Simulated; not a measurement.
BaGaSiH:
```yaml
crystal:
  lattice:
    - [4.27198, 0.00000, 0.00000]
    - [-2.13599, 3.69964, 0.00000]
    - [0.00000, 0.00000, 5.25690]
  atoms:
    - { symbol: Ba, position: [0.00000, 0.00000, 0.00094] }
    - { symbol: Ga, position: [0.66667, 0.33333, 0.54300] }
    - { symbol: Si, position: [0.33333, 0.66667, 0.45768] }
    - { symbol: H, position: [0.66667, 0.33333, 0.87208] }
```

Plane-wave PAW r²SCAN gives a gap of 0.77 eV without spin–orbit coupling, maximum on the H–A line, 95 % of the way from H, minimum at M.

Task: What happens when spin–orbit coupling is switched on?

Result: The gap shrinks by 0.01 eV, to 0.76 eV; maximum on the H–A line, 95 % of the way from H, minimum at M.

Space group P3m1. The workflow started from a Materials Project entry (that database holds measured and hypothetical structures alike); the Crystallography Open Database files this formula in space group No. 156, but the cells were not matched. Whether it is the stable phase at ambient conditions was not checked. Symmetry was held in the r²SCAN relaxation; whether a distortion lowers the energy is not shown.

Potentials: the later of the program's two PAW sets.
